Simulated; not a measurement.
A geometry of Ti away from equilibrium: step 3 of the relaxation of a relaxed Ti cell displaced along its unstable phonon at q = (½, 0, 0) of its primitive reciprocal cell (84i cm⁻¹), largest move 0.15 Å. Method: PBE (plane waves to 420 eV, PAW, scalar-relativistic). Γ-centred k-mesh 4×8×13 on the run's cell (coarser than for final values), Fermi–Dirac smearing 0.05 eV. The plane waves were selected for a different cell earlier on the path.

```yaml
crystal:
  lattice:
    - [9.21560, -0.12140, 0.00000]
    - [-2.35647, 4.08152, 0.00000]
    - [0.00000, 0.00000, 2.41988]
  atoms:
    - { symbol: Ti, position: [0.16036, 0.54720, 0.00000] }
    - { symbol: Ti, position: [0.66036, 0.77353, 0.00000] }
    - { symbol: Ti, position: [0.33964, 0.22647, 0.00000] }
    - { symbol: Ti, position: [0.83964, 0.45280, 0.00000] }
```

Q: Give the Cartesian forces on all atoms (eV/Å).

A: 
```tsv
atom	Fx	Fy	Fz
Ti1	0.05	-0.52	0.00
Ti2	-0.42	0.30	0.00
Ti3	0.42	-0.30	0.00
Ti4	-0.05	0.52	0.00
```

The path ends in P6/mmm (No. 191) (AFLOW prototype A_hP1_191_a (A_f, as in Sn)). No spin polarisation in the result.

The run could not lose the symmetry of its start, so the end can be a saddle point.

The end of the path is a generated cell of Ti: the first start was made by placing the elements on the sites of a structure type, and the end was not matched to a known phase here, so it may be hypothetical. Known forms of Ti include space group No. 194.
